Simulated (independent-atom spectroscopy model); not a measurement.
**CsInF₃: ion backscattering**

Material: CsInF₃, density 4.896 g/cm³ (from a DFT-relaxed cell). Simulated ion backscattering from a thin film (Rutherford cross sections with L'Ecuyer screening, mean atomic weights, no energy loss or resonances); ideal resolution, and atoms about as light as the ion give no peak.

Conditions: 1.5 MeV ⁴He ions, scattering angle 165°.

| energy (keV) | assignment | relative intensity | kinematic factor | cross section (b/sr) |
| --- | --- | --- | --- | --- |
| 647 | F | 7.5 | 0.4312 | 0.177 |
| 1308 | In | 79.5 | 0.8719 | 5.64 |
| 1332 | Cs | 100.0 | 0.8883 | 7.10 |

Q: How do the shares of the listed intensity compare with the atomic fractions?

A: Cs: 53.5 % of the intensity, 20.0 % of the atoms; In: 42.5 % of the intensity, 20.0 % of the atoms; F: 4.0 % of the intensity, 60.0 % of the atoms. The Rutherford cross section grows roughly as Z².
